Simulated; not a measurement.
SiTe (P4/nmm), relaxed with LDA (plane waves, PAW): a = b = 4.918 Å, c = 3.934 Å, α = β = γ = 90.00°.

| Item | Value |
|---|---|
| ΔH_f (eV/atom) | 0.44 |

Task: The same phase is relaxed and computed with PBE+D3(BJ) in the same code. What are the cell and these values now?

Result: a = b = 5.0217 Å, c = 4.0055 Å, α = β = γ = 90.00°.

- ΔH_f (eV/atom): 0.42

Typed or built starts, not in the databases checked: SiTe, P4/nmm (Si on 2c, Te on 2a). Weakly bound layers, chains or molecules computed without a dispersion correction, so cells and soft constants are ill determined: SiTe, P4/nmm (Si on 2c, Te on 2a) with LDA. All cells were relaxed under the symmetry of their starts (and spin orders); stability against distortions was not tested throughout. Scalar-relativistic: spin–orbit coupling is off unless named, which matters more the heavier the elements.

Potentials: the later of the program's two PAW sets.

The program is a plane-wave DFT code.

Formation energies count from the lowest solids of the elements computed at the same level, not from gases.
